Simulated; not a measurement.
The relaxed structure here is a generated cell of IrO2: the first start was made by placing the elements on the sites of a structure type, and the end was not matched to a known phase here, so it may be hypothetical. Known forms of IrO2 include space group No. 136.

One stationary structure of IrO2. Space group Pbcn (No. 60). All values below come from PBEsol (plane waves to 420 eV, PAW, scalar-relativistic).

```cif
data_Ir4O8
_chemical_formula_sum 'Ir4 O8'
_space_group_name_H-M_alt 'P 1'
_space_group_IT_number 1
_cell_length_a 4.23705
_cell_length_b 5.60450
_cell_length_c 5.24955
_cell_angle_alpha 90.000
_cell_angle_beta 90.000
_cell_angle_gamma 90.000
loop_
_space_group_symop_operation_xyz
  'x, y, z'
loop_
_atom_site_label
_atom_site_type_symbol
_atom_site_fract_x
_atom_site_fract_y
_atom_site_fract_z
_atom_site_occupancy
Ir1 Ir 0.50000 0.64168 0.25000 1
Ir2 Ir 0.00000 0.85832 0.75000 1
Ir3 Ir 0.00000 0.14168 0.25000 1
Ir4 Ir 0.50000 0.35832 0.75000 1
O1 O 0.73843 0.38654 0.42029 1
O2 O 0.76157 0.11346 0.92029 1
O3 O 0.76157 0.88654 0.42029 1
O4 O 0.73843 0.61346 0.92029 1
O5 O 0.26157 0.61346 0.57971 1
O6 O 0.23843 0.88654 0.07971 1
O7 O 0.23843 0.11346 0.57971 1
O8 O 0.26157 0.38654 0.07971 1
```

Volume per atom: 10.39 Å³
Density: 11.95 g/cm³
Band gap: zero (metallic)
Density of states at the Fermi level: about 0.74 states/eV/atom (0.05 eV Fermi–Dirac broadening, 9×7×7 k-mesh)
Shortest distances: Ir–O 1.97 Å; O–O 2.53 Å; Ir–Ir 3.07 Å
k-mesh: 9×7×7

Band energies at high-symmetry points (eV from the Fermi level; labels of this space group; no spin-orbit coupling), from −5 eV up to 3.4 eV:

```csv
point,energies
Γ,-4.93 -4.81 -4.11 -3.78 -3.56 -3.21 -3.21 -2.85 -2.41 -2.38 -2.23 -2.10 -2.03 -1.86 -1.52 -1.17 -0.16 0.02 0.52 0.73 1.30 2.50 2.51 2.78 3.36
X,-5.00 -5.00 -4.78 -4.78 -3.49 -3.49 -3.46 -3.46 -1.58 -1.58 -1.44 -1.44 -0.94 -0.94 -0.77 -0.77 -0.36 -0.36 -0.29 -0.29 2.63 2.63 2.69 2.69
S,-4.34 -4.34 -3.99 -3.99 -3.30 -3.30 -2.04 -2.04 -1.89 -1.89 -1.48 -1.48 -1.28 -1.28 0.02 0.02 0.28 0.28 1.87 1.87 2.94 2.94
Y,-4.96 -4.96 -4.11 -4.11 -3.01 -3.01 -2.26 -2.26 -1.57 -1.57 -1.24 -1.24 -0.45 -0.45 -0.40 -0.40 0.35 0.35 2.25 2.25 3.04 3.04
Z,-4.80 -4.80 -4.21 -4.21 -3.96 -3.96 -3.45 -3.45 -2.40 -2.40 -2.38 -2.38 -1.30 -1.30 -0.80 -0.80 -0.21 -0.21 0.70 0.70 1.39 1.39 2.63 2.63
U,-4.72 -4.72 -4.72 -4.72 -3.34 -3.34 -3.34 -3.34 -1.68 -1.68 -1.68 -1.68 -0.85 -0.85 -0.85 -0.85 -0.23 -0.23 -0.23 -0.23 2.64 2.64 2.64 2.64
R,-4.66 -4.66 -4.66 -4.66 -3.67 -3.67 -3.67 -3.67 -1.92 -1.92 -1.92 -1.92 -1.40 -1.40 -1.40 -1.40 0.01 0.01 0.01 0.01 2.26 2.26 2.26 2.26
T,-3.54 -3.54 -3.54 -3.54 -1.70 -1.70 -1.70 -1.70 -0.61 -0.61 -0.61 -0.61 0.04 0.04 0.04 0.04 2.45 2.45 2.45 2.45
```

No spin polarisation in the result. No Hubbard U is applied.

The run could not lose the symmetry of its start; a randomly shaken copy of 12 atoms returns to this structure.
